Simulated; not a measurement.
## Ag2Rh as a free-standing sheet: computed properties

Ag2Rh:
```yaml
crystal:
  lattice:
    - [4.72544, 0.00000, 0.00000]
    - [-2.36272, 4.09235, 0.00000]
    - [0.00000, 0.00000, 26.00000]
  atoms:
    - { symbol: Ag, position: [0.33333, 0.66667, 0.50000] }
    - { symbol: Ag, position: [0.66667, 0.33333, 0.50000] }
    - { symbol: Rh, position: [0.00000, 0.00000, 0.50000] }
```
The run is spin-polarised; directions of the spins, atom by atom: 0 0 ↑.
The layer is periodic in x and y and isolated along z.

Method: PBE (plane waves, PAW). Lattice and atoms are relaxed at this level; other levels are named.

**Structure**

```yaml
In-plane lattice: a = 4.725 Å
distance_between_the_outermost_nuclei: 0.00 Å
```

**Electronic structure**

```yaml
electronic_character: metallic
work_function: 4.97 eV
```

**Magnetism**

```yaml
magnetic_order: ferromagnetic
net_moment: 0.41 μB per atom
```

Space group P6/mmm. The layer was typed in or built on a layer type; whether it exists free-standing was not checked. It is flat by the symmetry kept. The cell was relaxed with PBE under the symmetry of its start; whether a distortion lowers the energy is not shown. The final state is ferromagnetic, the only order run, not a proven ground state.

Potentials: the later of the program's two PAW sets.
